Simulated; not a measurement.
# LaMg: settings compared

Input:

```yaml
crystal:
  lattice:
    - [2.009883, 3.481216, 0.0]
    - [-2.009883, 3.481216, 0.0]
    - [0.0, 0.0, 13.54606]
  atoms:
    - { symbol: Mg, position: [0.0, 0.0, 0.0] }
    - { symbol: Mg, position: [0.0, 0.0, 0.5] }
    - { symbol: Mg, position: [0.3333, 0.3334, 0.75] }
    - { symbol: Mg, position: [0.6666, 0.6667, 0.25] }
    - { symbol: La, position: [0.3333, 0.3334, 0.125] }
    - { symbol: La, position: [0.6666, 0.6667, 0.625] }
    - { symbol: La, position: [0.3333, 0.3334, 0.375] }
    - { symbol: La, position: [0.6667, 0.6667, 0.875] }
  symmetry: { tolerance: 0.0003 }
kpoints:
  mp_grid: { grid: [5, 5, 2], shift: [0, 0, 0] }
magnetization:
  spin_polarized: false
scf:
  occupations: { method: fermi_dirac }
hamiltonian:
  pseudopotentials: { kind: paw }
  xc: pbe
basis:
  ecutwfc: 420
output:
  forces: true
  stress: true
  eigenvalues: true
relax:
  max_steps: 40
  cell: {}
```

Launch command:

```bash
dft run input.yaml --threads 1 --pin off --max-ram 2560MiB --backend cpu --events-out ev --progress --plain --runs-dir out
```

Origin of the cell: a known structure type with other elements, at an estimated volume, so it need not be a known compound.

The smearing width isn't typed, so it takes its default of 0.1 eV.

Output of this run (shortened):

```
SCF iter   1: F=—  HF=-32687.353113 eV  Δρ=3.33e-3  dr2=3.84e-2
SCF iter   2: F=—  HF=-32687.352835 eV  Δρ=2.05e-3  dr2=1.52e-2
SCF iter   3: F=—  HF=-32687.350832 eV  Δρ=4.93e-4  dr2=1.02e-3
SCF iter   4: F=—  HF=-32687.350573 eV  Δρ=1.52e-4  dr2=5.63e-5
SCF iter   5: F=—  HF=-32687.350521 eV  Δρ=4.10e-5  dr2=3.64e-6
SCF iter   6: F=—  HF=-32687.350521 eV  Δρ=1.37e-5  dr2=3.64e-7
SCF iter   7: F=-32687.350521 eV  HF=-32687.350521 eV  Δρ=3.69e-6  dr2=2.60e-8
relax step   1: F+E_penalty+E_count = -32687.350521 eV  Δ(F+E_penalty+E_count) = +0.000e0 eV  max|allowed force component| = 1.289e-1 eV/Å  Δτ_max = 0.0000 Å  P = +22.605 GPa  Ω = 189.559 Å³ […]
relax step   2: F+E_penalty+E_count = -32690.424940 eV  Δ(F+E_penalty+E_count) = -3.074e0 eV  max|allowed force component| = 1.022e-1 eV/Å  Δτ_max = 0.0094 Å  P = +11.937 GPa  Ω = 218.832 Å³ […]
relax step   3: F+E_penalty+E_count = -32691.957794 eV  Δ(F+E_penalty+E_count) = -1.533e0 eV  max|allowed force component| = 8.263e-2 eV/Å  Δτ_max = 0.0201 Å  P = +5.524 GPa  Ω = 247.473 Å³ […]
relax step   4: F+E_penalty+E_count = -32692.521505 eV  Δ(F+E_penalty+E_count) = -5.637e-1 eV  max|allowed force component| = 1.529e-2 eV/Å  Δτ_max = 0.0192 Å  P = +2.063 GPa  Ω = 269.949 Å³ […]
relax step   5: F+E_penalty+E_count = -32692.716025 eV  Δ(F+E_penalty+E_count) = -1.945e-1 eV  max|allowed force component| = 3.903e-2 eV/Å  Δτ_max = 0.0055 Å  P = +0.326 GPa  Ω = 283.055 Å³ […]
[… 13 lines left out …]
relax step  19: F+E_penalty+E_count = -32695.106674 eV  Δ(F+E_penalty+E_count) = -1.030e-3 eV  max|allowed force component| = 9.794e-4 eV/Å  Δτ_max = 0.0022 Å  P = +0.004 GPa  Ω = 259.423 Å³ […]
relax step  20: F+E_penalty+E_count = -32695.129272 eV  Δ(F+E_penalty+E_count) = -2.260e-2 eV  max|allowed force component| = 1.739e-3 eV/Å  Δτ_max = 0.0000 Å  P = +0.152 GPa  Ω = 259.423 Å³  stress off target by 4.08e-1 GPa […]
relax step  21: F+E_penalty+E_count = -32695.131997 eV  Δ(F+E_penalty+E_count) = -2.725e-3 eV  max|allowed force component| = 2.574e-3 eV/Å  Δτ_max = 0.0005 Å  P = +0.026 GPa  Ω = 260.055 Å³ […]
relax step  22: F+E_penalty+E_count = -32695.132202 eV  Δ(F+E_penalty+E_count) = -2.054e-4 eV  max|allowed force component| = 1.451e-3 eV/Å  Δτ_max = 0.0013 Å  P = +0.002 GPa  Ω = 260.072 Å³ […]
relax step  23: F+E_penalty+E_count = -32695.132211 eV  Δ(F+E_penalty+E_count) = -8.159e-6 eV  max|allowed force component| = 1.416e-3 eV/Å  Δτ_max = 0.0000 Å  P = +0.002 GPa  Ω = 260.072 Å³  stress off target by 1.20e-2 GPa […]
SCF 23 converged in 7 iterations: F = -32695.132211 eV  dr2 = 2.11e-11
basis re-selected at this cell: Δ(F+E_penalty+E_count) = -8.159e-6 eV, ΔP = -0.000 GPa vs the last step (what re-selecting the basis moved, of the pressure what is left beyond the Pulay corre […]
SCF converged after 7 iterations
Free energy (F): -32695.132211 eV
Harris-Foulkes:  -32695.132211 eV  (|F-HF|=1.46e-11)
Internal energy: -32694.723427 eV  (E = F + TS)
E sigma→0 (E₀):  -32694.927819 eV
Entropy (-TS):   -0.408784 eV (-51.098 meV/atom)
Fermi energy:    8.037702 eV
--- Per-component energies (eV) ---
  E_band       = -1643.215133
  E_kinetic    = 1067.431582
  E_local      = -8172.106444  (includes V_loc(G=0)·N_el)
  E_nonlocal   = 763.445274
  E_hartree    = 2899.223165
  E_xc         = -667.955397
  E_vxc        = -732.850893  (∫ρ·V_xc dr)
  E_paw        = -22835.243665  (= ΣΔE_a)
  E_vpaw       = -367.580898  (= ΣTr[D̂ρ^β])
  E_aug_tail   = -0.000013  (compensation charges beyond the density's cutoff)
  E_ewald      = -5749.517929
  E_smearing   = -0.408784  (= −TS)
  Σ components = -32695.132211   (vs F -32695.132211, Δ=0.00e0)
--- Forces (eV/Å), atoms counted from 1 ---
  atom   1  Mg    -0.000000    -0.000000     0.000000
  atom   2  Mg     0.000000    -0.000000     0.000000
  atom   3  Mg    -0.000000    -0.000000     0.000000
  atom   4  Mg     0.000000     0.000000     0.000000
  atom   5  La    -0.000000    -0.000000    -0.001416
  atom   6  La     0.000000     0.000000    -0.001416
  atom   7  La    -0.000000    -0.000000     0.001416
  atom   8  La     0.000000     0.000000     0.001416
  max |Σ_I F_I| component: 1.45e-18 eV/Å
--- Stress (GPa, compression-positive) ---
       -0.002380      -0.000000       0.000000
       -0.000000      -0.002380      -0.000000
        0.000000      -0.000000       0.011963
  P = ⅓ Tr σ = 0.0024 GPa (0.024 kbar)
--- Relaxed structure (20 steps of the walk, 20 accepted, 3 SCFs on fresh bases) ---
  F+E_penalty+E_count = -32695.132211 eV   max|allowed force component| = 1.416e-3 eV/Å   (the final SCF, on the basis selected at the relaxed cell)
  cell:  # Å, volume = 260.0722 Å³
    - [1.811757, 3.138056, 0.0]
    - [-1.811757, 3.138056, 0.0]
    - [0.0, 0.0, 22.871951]
  atoms:
    - { symbol: Mg, position: [-3.093e-17, 3.585e-17, 0.0] }
    - { symbol: Mg, position: [-3.093e-17, 3.585e-17, 0.500000] }
    - { symbol: Mg, position: [0.333333, 0.333333, 0.75] }
    - { symbol: Mg, position: [0.666667, 0.666667, 0.250000] }
    - { symbol: La, position: [0.333333, 0.333333, 0.123396] }
    - { symbol: La, position: [0.666667, 0.666667, 0.623396] }
    - { symbol: La, position: [0.333333, 0.333333, 0.376604] }
    - { symbol: La, position: [0.666667, 0.666667, 0.876604] }
```

The same input was run again with these changes:

1. `kpoints.mp_grid.shift` [0, 0, 0] → [0.5, 0.5, 0.5]
2. `scf.algorithm` default → direct_min; `hamiltonian.hubbard` default → { sites: [{ species: La, l: f, u_eff: 4.0 }], double_counting: fll }; `hamiltonian.xc` pbe → lda
3. `relax.f_tol` default → 0.001; `relax.max_displacement` default → 0.3; `scf.eigensolver.kind` default → davidson; `basis.precision` default → f64
4. `hamiltonian.pseudopotentials` { kind: paw } → { kind: paw, source: jth }

```
 run        end  SCF iterations  volume (Å³/atom)  max force component (eV/Å)  moment (μB)  ΔE(σ→0) (meV/atom)
base  converged             142             32.51                       0.001            –                   0
   1  converged             171             31.33                       0.000            –             -194.91
   2  converged             131             30.21                       0.000            –                   –
   3  converged             180             32.51                       0.000            –                0.02
   4  converged             172             32.64                       0.000            –                   –
```

Energies are compared only where functional, datasets, charge and starting cell are the same.

Run 1 relaxed to another structure than the base run, so its differences aren't those of the setting alone.

Caveats of the base run: no dispersion correction, so spacings can come out too large where layers or molecules are weakly bound; no spin-orbit coupling, though heavy elements are present; the k mesh is coarse if the cell is a metal; the relaxation held the start's symmetry, so the end may be a saddle point.

Run 1: the k mesh keeps only part of the crystal's symmetry.
Run 4: the cutoff lies below the datasets' advice.

Time of the base run: 2.1 min on 1 thread of Intel(R) Xeon(R) 6975P-C (Granite Rapids), on a shared host, peak memory 0.59 GiB, from the program's own first density.
